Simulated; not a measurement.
Values for one crystal, relaxed and computed with DFT-PBEsol with PAW potentials; other levels are named.

- Volume per atom: 9.38 Å³
- Electronic character: metallic (no gap)
- Highest zone-centre frequency: 72.6 meV
- Bulk modulus (Birch–Murnaghan fit): 206 GPa
- Zone-centre stability: no imaginary mode at Γ
- Density of states at the Fermi level: 0.21 states/eV per atom (mean over ±0.08 eV)
- Pressure derivative B′: 4.9

Which compound is it?
A) Ti3AlC2, P6_3/mmc (Ti on 4f, Ti on 2a, Al on 2b, C on 4f)
B) MgTiNO, P4/nmm (Ti on 2c, N on 2c, Mg on 2c, O on 2c)
C) Ta2SiN, P6_3/mmc (Si on 2d, Ta on 4f, N on 2a)
D) Zr2C, P4/nmm (Zr on 2a, Zr on 2c, C on 2c)

B, MgTiNO, P4/nmm (Ti on 2c, N on 2c, Mg on 2c, O on 2c)

The start of the workflow was typed in or built on a structure type; neither database checked (COD, Materials Project) lists it. Whether it is the stable phase at ambient conditions was not checked. The PBEsol relaxation kept the symmetry of its start. The workflow began spin-polarised and lost its moments. The compound may be a true metal, but semilocal functionals without U, or a wrong spin order, can also close a gap.

Potentials: the earlier of the program's two PAW sets. The files were generated under PBE; for other functionals the program regenerates the frozen cores, and for LDA and PBEsol the local potential too.
